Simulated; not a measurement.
**Polymorphs and borrowed structures of K2CO3**

K2CO3 was placed in 7 structures, taken from a database of computed structures, borrowed from other compounds or built from prototypes, and relaxed with PBEsol and then r2SCAN+rVV10 in a plane-wave code, symmetry kept. Energies are static, from a final single point; gaps are the least over its mesh and special points. Computed values for non-magnetic cells; some structures come from databases, others from prototypes and may be hypothetical.

```tsv
start	ends in	volume (Å³/atom)	energy, r2SCAN+rVV10 (meV/atom)	gap, r2SCAN+rVV10 (eV)	shaken (PBEsol)
Hf2CuSb3 type (No. 115)	P-4m2	12.94	2666	metal	falls 1469 meV
Li2TiO3 type (No. 71)	Immm	12.03	1956	metal	falls 1761 meV
Sr2PdO3 type (No. 71)	Immm	18.58	762	0.99	falls 653 meV
K2NaCl3 type (No. 164)	P-3m1	11.87	2211	metal	falls 1423 meV
Cu2GeS3 type (No. 44)	Imm2	14.13	650	3.19	falls 547 meV
Mg2SiNi3 type (No. 166)	R-3m	12.41	2554	metal	falls 2417 meV
database cell C2/c (12 atoms)	C2/c	15.09	0	4.66	not tested
```
Energies count from the lowest cell; the last column tells what a randomly displaced small cell does when relaxed without symmetry, which tests only the distortions that fit it.

Of the symmetric cells the lowest is the one started from database cell C2/c (12 atoms), which ends in C2/c (No. 15), 650 meV an atom below the next (Cu2GeS3 type (No. 44)). Other structures, not tried here, could lie lower.

The falls are PBEsol's, in meV an atom on the shaken cell's own mesh; a cell that falls isn't a minimum, and its place in the table may change once it distorts.

The cells in order of energy (the first three):
- database cell C2/c (12 atoms): C2/c, 15.09 Å³ an atom. Around K lie 8 O at 2.80–2.92 Å; around K lie 6 O at 2.61–2.70 Å; around C lie 3 O at 1.29 Å; around O lie 1 C at 1.29 Å and 5 K at 2.61–2.92 Å; around O lie 1 C at 1.29 Å and 4 K at 2.63–2.80 Å.
- Cu2GeS3 type (No. 44): Imm2, 14.13 Å³ an atom. K has 4 O at 2.53–2.57 Å; C has 4 O at 1.27–1.79 Å; O has 1 C at 1.27 Å and 3 K at 2.53–2.57 Å; O has 2 C at 1.79 Å and 2 K at 2.54 Å.
- Sr2PdO3 type (No. 71): Immm, 18.58 Å³ an atom. 

The lowest symmetric cell:
```xyz
12
Lattice="2.7772 -4.9992 -0.0116 2.7772 4.9992 -0.0116 -1.3001 0.0000 6.5258" Properties=species:S:1:pos:R:3 pbc="T T T"
K     1.8021    1.6640    4.8827
K     2.4521   -1.6640    1.6198
K    -0.6501    0.0000    3.2629
K     0.0000    0.0000    0.0000
C     2.4521    1.6767    1.6198
C     1.8021   -1.6767    4.8827
O     2.8349   -1.0354    4.4476
O     1.8021   -2.9682    4.8827
O     2.4521    2.9682    1.6198
O     1.4193    1.0354    2.0549
O     0.7692   -1.0354    5.3177
O     3.4850    1.0354    1.1848
```

Wall time of the runs with 6 to 12 atoms in the input: r2SCAN+rVV10 single point (7 runs), 9.6 to 96 s each; r2SCAN+rVV10 relaxation (7 runs), 42 s to 4.9 min each; PBEsol relaxation (13 runs), 27 s to 20 min each. They ran on 2 to 4 threads of various Arm Neoverse and Intel Xeon processors. Launch command of the longest: `dft run input.yaml --threads 2 --pin off --max-ram 2211MiB --backend cpu --events-out ev --progress --plain --runs-dir out`. Each time covers all that its run computed. The hosts were shared with other jobs. The program was a development build.
